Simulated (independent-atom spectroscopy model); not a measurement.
Angle-resolved photoemission from 1.1 nm MgO on SiC

Calculated: angle-resolved photoelectron peak ratio of a uniform film on a substrate, with effective attenuation lengths from TPP-2M inelastic mean free paths (nominal band gaps) corrected for elastic scattering by the single-scattering albedo, Dirac-Hartree-Slater cross sections, magic-angle geometry in the dipole approximation. Angles are from the surface normal. Film MgO (3.39 g/cm³) on SiC (3.21 g/cm³), photon energy 1253.6 eV, peaks O 1s (film) and C 1s (substrate).

Attenuation lengths: 1.63 nm for the film peak in the film, 2.10 nm for the substrate peak in the film and 1.93 nm in the substrate.

The ratio is R = R∞·[1 − exp(−d/(L_f cos θ))]/exp(−d/(L_s cos θ)), with L_f and L_s the first two lengths and R∞ = 2.544 the ratio of the bulk signals, which holds the third.

| emission angle (°) | film/substrate ratio |
| --- | --- |
| 0 | 2.11 |
| 10 | 2.15 |
| 20 | 2.28 |
| 30 | 2.52 |
| 40 | 2.96 |
| 45 | 3.29 |
| 50 | 3.74 |
| 55 | 4.39 |
